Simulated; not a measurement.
Relaxed Mg₃Sb₂ (A-La2O3 type, space group P-3m1):

```
CELL_PARAMETERS angstrom
      4.55082     0.00000     0.00000
     -2.27541     3.94112     0.00000
      0.00000     0.00000     7.18056
ATOMIC_POSITIONS crystal
  Sb 0.33333 0.66667 0.22416
  Sb 0.66667 0.33333 0.77584
  Mg 0.00000 0.00000 0.00000
  Mg 0.33333 0.66667 0.63261
  Mg 0.66667 0.33333 0.36739
```

The numbers are results of PBEsol (plane waves to 420 eV, PAW, scalar-relativistic), not measurements. k mesh 10×10×6 (Γ-centred), Fermi-Dirac smearing 0.05 eV. As the smearing reaches across the gap at some points, energies and forces of such displacements shift with the k mesh and the smearing. Mg3Sb2 was relaxed with its symmetry unable to fall. Spin-orbit coupling is left out, though Sb is heavy.

One atom of the cell was then moved (with its periodic images), all else fixed, and the forces (eV/Å) came out as:

```tsv
atom	Fx	Fy	Fz
Sb1	-0.121	0.016	-0.599
Sb2	2.219	-0.883	2.347
Mg3	0.017	-0.061	0.040
Mg4	-2.153	0.938	-0.608
Mg5	0.038	-0.010	-1.179
```

Task: Which atom was moved, and by which vector (Å)?

Result: Sb2, by (-0.35, 0.00, -0.36), 0.50 Å in all.

(A displaced cell: forces are minus the slopes of the energy, force constants its curvatures, and phonons follow from these.)
